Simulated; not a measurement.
Input:

Input:
```yaml
crystal:
  lattice:
    - [3.4901831428, 0.0, 0.0]
    - [-1.7450915714, 3.0225872655, 0.0]
    - [0.0, 0.0, 6.1677938711]
  atoms:
    - { symbol: Ti, position: [0.3333333333, 0.6666666667, 0.9858038862] }
    - { symbol: Se, position: [0.6666666667, 0.3333333333, 0.2436249749] }
    - { symbol: S, position: [0.0, 0.0, 0.7705711389] }
kpoints:
  mp_grid: { grid: [13, 13, 7] }
  band_path:
    path:
      - [[0.0, 0.0, 0.0], [0.5, 0.0, 0.0], [0.3333333333, 0.3333333333, 0.0], [0.0, 0.0, 0.0], [0.0, 0.0, 0.5], [0.5, 0.0, 0.5], [0.3333333333, 0.3333333333, 0.5], [0.0, 0.0, 0.5]]  # Γ-M-K-Γ-A-L-H-A
      - [[0.5, 0.0, 0.5], [0.5, 0.0, 0.0]]  # L-M
      - [[0.3333333333, 0.3333333333, 0.5], [0.3333333333, 0.3333333333, 0.0]]  # H-K
    npoints: 12
hamiltonian:
  xc: r2scan
  pseudopotentials: { kind: paw }
scf:
  n_extra_bands: 8
  convergence: { dr2_threshold: 0.0000000001 }
  occupations: { method: gaussian, width: 0.05 }
checkpoint: { write: metal.run }
output:
  forces: true
  stress: true
  eigenvalues: true
  cutoff_correction: 700 eV
  dos:
    e_range: [-15.0, 12.0]
    de: 0.05
    nscf_kmesh: { grid: [20, 20, 10] }
    projected: { site_lists: { cell: [S, Se, Ti] } }
```

Output (shortened):

```
Pseudopotential: Ti, paw, valence charge 12
Pseudopotential: Se, paw, valence charge 16
Pseudopotential: S, paw, valence charge 6
Functional definition: r2SCAN
Crystal: 3 atoms, lattice volume = 65.066 Å³
Basis set: ecut = 500 eV, 1643 PW (Γ), exchange–correlation on 108×108×180 points (64 copies of the dense FFT grid, shifted against one another)
Bands: 25, of which v1, the nominal top of the filled ones, is band 17 counted from 1 (16 counted from 0)
Symmetry: 6 space group operations
Space group: P3m1 (ITA 156), of the structure as read, at distance tolerance 4.0e-5 Å
k-points: 126 of 1183 (time reversal used)
SCF iter   1: F=—  HF=-8892.575553 eV  |F-HF|=—  |Δ(HF+E_count)|=         —  Δρ=2.36e-2  dr2=7.20e-1  dr2_τ=3.97e-2  ethr=1.77e-3  ⟨swp⟩=5.2  Hψ=14621  notcnv=0  defer=8
preconditioner: auto → Resta (q_TF=auto, 2.449 Å⁻¹)
SCF iter   2: F=—  HF=-8892.593631 eV  |F-HF|=—  |Δ(HF+E_count)|=   1.81e-2  Δρ=2.22e-2  dr2=5.41e-1  dr2_τ=4.22e-2  ethr=1.77e-3  ⟨swp⟩=3.0  Hψ=6746  notcnv=0  defer=376
preconditioner: auto → LDOS
SCF iter   3: F=—  HF=-8892.534883 eV  |F-HF|=—  |Δ(HF+E_count)|=   5.87e-2  Δρ=2.48e-3  dr2=6.56e-3  dr2_τ=3.64e-4  ethr=1.59e-3  ⟨swp⟩=2.0  Hψ=3406  notcnv=0  defer=376
SCF iter   4: F=—  HF=-8892.534470 eV  |F-HF|=—  |Δ(HF+E_count)|=   4.14e-4  Δρ=1.07e-3  dr2=7.54e-4  dr2_τ=4.03e-5  ethr=1.93e-5  ⟨swp⟩=2.0  Hψ=3706  notcnv=0  defer=376
SCF iter   5: F=—  HF=-8892.534709 eV  |F-HF|=—  |Δ(HF+E_count)|=   2.40e-4  Δρ=5.79e-4  dr2=4.84e-4  dr2_τ=1.03e-5  ethr=2.22e-6  ⟨swp⟩=2.0  Hψ=3524  notcnv=0  defer=376
SCF iter   6: F=—  HF=-8892.534658 eV  |F-HF|=—  |Δ(HF+E_count)|=   5.08e-5  Δρ=1.87e-4  dr2=3.98e-5  dr2_τ=1.60e-7  ethr=1.42e-6  ⟨swp⟩=1.0  Hψ=2774  notcnv=0  defer=376
SCF iter   7: F=—  HF=-8892.534653 eV  |F-HF|=—  |Δ(HF+E_count)|=   5.57e-6  Δρ=1.71e-5  dr2=1.97e-7  dr2_τ=2.66e-8  ethr=1.17e-7  ⟨swp⟩=1.0  Hψ=2777  notcnv=0  defer=376
SCF iter   8: F=—  HF=-8892.534655 eV  |F-HF|=—  |Δ(HF+E_count)|=   1.78e-6  Δρ=6.00e-6  dr2=5.83e-8  dr2_τ=1.64e-9  ethr=5.80e-10  ⟨swp⟩=2.4  Hψ=4810  notcnv=0  defer=376
SCF iter  11: F=-8892.534655 eV  HF=-8892.534655 eV  |F-HF|=5.46e-12  |Δ(HF+E_count)|=  8.37e-11  Δρ=1.56e-7  dr2=2.11e-11  dr2_τ=5.99e-13  ethr=1.00e-12  ⟨swp⟩=9.8  Hψ=14621  notcnv=0
SCF 1 converged in 11 iterations: F = -8892.534655 eV  dr2 = 2.11e-11
NSCF: frozen V_eff on 111 k-points
NSCF: frozen V_eff on 396 k-points
SCF converged after 11 iterations
Free energy (F): -8892.534655 eV
Harris-Foulkes:  -8892.534655 eV  (|F-HF|=5.46e-12)
Internal energy: -8892.533974 eV  (E = F + TS)
E sigma→0 (E₀):  -8892.534314 eV
Entropy (-TS):   -0.000681 eV (-0.227 meV/atom)
Estimated correction to a cutoff of 700 eV: -0.003304 eV
Fermi energy:    7.991784 eV
--- Per-component energies (eV) ---
  E_band       = -633.679181
  E_kinetic    = 497.345315
  E_local      = -4265.281533  (includes V_loc(G=0)·N_el)
  E_nonlocal   = -561.909321
  E_hartree    = 1993.787632
  E_xc         = -284.053761
  E_vxc        = -334.344604  (∫ρ·V_xc dr)
  E_paw        = -3589.745227  (= ΣΔE_a)
  E_vpaw       = 24.214092  (= ΣTr[D̂ρ^β])
  E_aug_tail   = -0.000119  (compensation charges beyond the density's cutoff)
  E_vtau       = 18.721681  (kinetic-family band-sum trace: ∫τ·v_τ [+ j·A + Jᵃ·Aᵃ] dr)
  E_ewald      = -2680.548964
  E_core_change = -2.127994  (= ΣΔE_core)
  E_smearing   = -0.000681  (= −TS)
  E_closure    = 0.000000  (closes the sum)
  Σ components = -8892.534655   (vs F -8892.534655, Δ=0.00e0)
  [band-id]    e_kinetic+e_local+e_nonlocal+2·e_hartree+e_vxc+e_vpaw+e_augmentation_tail+e_vtau = -633.679227   (vs E_band -633.679181, Δ=-4.61e-5)
--- Forces (eV/Å), atoms counted from 1 ---
  atom   1  Ti     0.00000000     0.00000000     0.00239323
  atom   2  Se     0.00000000     0.00000000    -0.00074379
  atom   3  S      0.00000000     0.00000000    -0.00163804
  max |Σ_I F_I| component: 1.14e-5 eV/Å
--- Stress (GPa, compression-positive) ---
        0.006645       0.000000       0.000000
        0.000000       0.006645       0.000000
        0.000000       0.000000      -0.003691
  P = ⅓ Tr σ = 0.0032 GPa (0.032 kbar)
--- Band table (eV; the first three rows and the last of 126) ---
  k-point 0: bands = ["-52.3563", "-40.1143", "-40.1143", "-40.0908", "-40.0908", "-40.0789", "-27.5110", "-27.4901", "-27.4901", "-6.5834", "-5.1639", "2.5309", "4.8210", "4.8210", "7.2920", "8.0708", "8.0708", "8.3502", "8.3502", "8.9247", "11.4271", …
  k-point 1: bands = ["-52.3563", "-40.1143", "-40.1143", "-40.0908", "-40.0908", "-40.0789", "-27.5110", "-27.4901", "-27.4901", "-6.5529", "-5.2163", "2.6786", "4.8245", "4.8245", "6.9437", "8.0528", "8.0528", "8.3492", "8.3492", "9.0542", "11.4575", …
  k-point 2: bands = ["-52.3563", "-40.1143", "-40.1143", "-40.0908", "-40.0908", "-40.0789", "-27.5110", "-27.4901", "-27.4901", "-6.4753", "-5.3419", "3.0719", "4.8325", "4.8325", "6.2221", "8.0132", "8.0132", "8.3466", "8.3466", "9.2331", "11.5259", …
  k-point 125: bands = ["-52.3464", "-40.1130", "-40.1126", "-40.0915", "-40.0910", "-40.0776", "-27.5704", "-27.5539", "-27.4856", "-4.9555", "-4.6709", "3.1872", "3.4341", "3.8713", "4.7960", "5.4112", "5.4824", "9.0008", "9.2744", "9.4452", "10.9175", …
```

Cost: roughly 80 core-seconds on shared cores.

The first step of the workflow began from a Materials Project structure, measured or hypothetical; the Crystallography Open Database copy checked does not list it. Its standing as an ambient phase is unchecked. The r²SCAN relaxation kept the symmetry of its start; whether a distortion lowers the energy is not shown. The run is not spin-polarised. A crystal of weakly bound layers computed without a dispersion correction: the cell and the soft elastic constants depend strongly on that. Spin–orbit coupling is left out wherever it is not named.

Potentials: the later of the program's two PAW sets.

The program is a plane-wave DFT code.
